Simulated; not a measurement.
BeO (wurtzite), relaxed with PBE (plane waves, PAW): a = b = 2.7117 Å, c = 4.4045 Å, α = β = 90.00°, γ = 120.00°.

```
Quantity                         Result
-------------------------------  ------
gap (eV)                           7.45
ΔH_f (eV/atom)                    -2.72
B₀ by P(V) fit (GPa)                209
electron conductivity mass (mₑ)    0.58
```

**Question.** The same phase is relaxed and computed with r²SCAN in the same code. What are the cell and these values now?

**Answer.** a = b = 2.691 Å, c = 4.370 Å, α = β = 90.00°, γ = 120.00°.

gap (eV): 8.55
ΔH_f (eV/atom): -2.96
B₀ by P(V) fit (GPa): 225
electron conductivity mass (mₑ): 0.58

All cells were relaxed under the symmetry of their starts (and spin orders); stability against distortions was not tested throughout.

Potentials: the later of the program's two PAW sets.

The program is a plane-wave DFT code.

Formation energies count from the lowest solids of the elements computed at the same level, not from gases.
